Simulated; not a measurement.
TiO2:
```cif
data_O16Ti8
_chemical_formula_sum 'Ti8 O16'
_space_group_name_H-M_alt 'Pbca'
_space_group_IT_number 61
_space_group_name_Hall '-P 2ac 2ab'
_cell_length_a 5.16957
_cell_length_b 9.25901
_cell_length_c 5.50483
_cell_angle_alpha 90.000
_cell_angle_beta 90.000
_cell_angle_gamma 90.000
loop_
_atom_site_label
_atom_site_type_symbol
_atom_site_symmetry_multiplicity
_atom_site_Wyckoff_symbol
_atom_site_fract_x
_atom_site_fract_y
_atom_site_fract_z
_atom_site_occupancy
Ti1 Ti 8 c 0.13775 0.37100 0.40847 1
O1 O 8 c 0.46403 0.27022 0.39173 1
O2 O 8 c 0.31704 0.48980 0.14831 1
```

Relaxed at zero pressure with DFT-PBE with PAW potentials.

Task: The volume is raised by 9 % and shape and atoms relax at that volume. What pressure results, and how do the axes share the change?

Result: -10.4 GPa; a 2.2 %, b 2.2 %, c 4.4 %; the energy rises by 39 meV/atom.

Task: The gap sampled on the k-mesh is 2.40 eV before. And after?

Result: 2.64 eV.

Task: Give the new structure.

Result: 
Space group Pbca (No. 61); a = 5.2833 Å, b = 9.4614 Å, c = 5.7455 Å, α = β = γ = 90.00°

| atom | site | symmetry | x | y | z |
|---|---|---|---|---|---|
| Ti | 8c | 1 | 0.1210 | 0.3690 | 0.4251 |
| O | 8c | 1 | 0.4540 | 0.2692 | 0.3942 |
| O | 8c | 1 | 0.3253 | 0.4899 | 0.1447 |

The phase is kept; no other phase was compared at this pressure.

The cell was relaxed with PBE under the symmetry of its start. No spin polarisation was allowed.

Potentials: the earlier of the program's two PAW sets.
